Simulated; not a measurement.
Be$_{2}$C (fluorite or antifluorite type, Fm-3m) under volume change, r²SCAN (plane waves, PAW), scaled uniformly.

| V (Å³/atom) | E − E(relaxed) (meV/atom) | P (GPa) |
|---|---|---|
| 6.118 | 40.5 | 22.99 |
| 6.319 | 17.1 | 14.26 |
| 6.521 | 4.1 | 6.65 |
| 6.723 | 0.0 | 0.01 |
| 6.924 | 3.7 | -5.80 |
| 7.126 | 14.3 | -10.89 |
| 7.328 | 30.9 | -15.33 |

**Question.** What does a third-order Birch–Murnaghan fit give for V₀, B₀ and B′?

**Answer.** V₀ = 6.72 Å³/atom, B₀ = 207 GPa, B′ = 3.5.

The r²SCAN relaxation kept the symmetry of its start; phonons on a q-mesh show no instability.

Potentials: the later of the program's two PAW sets.
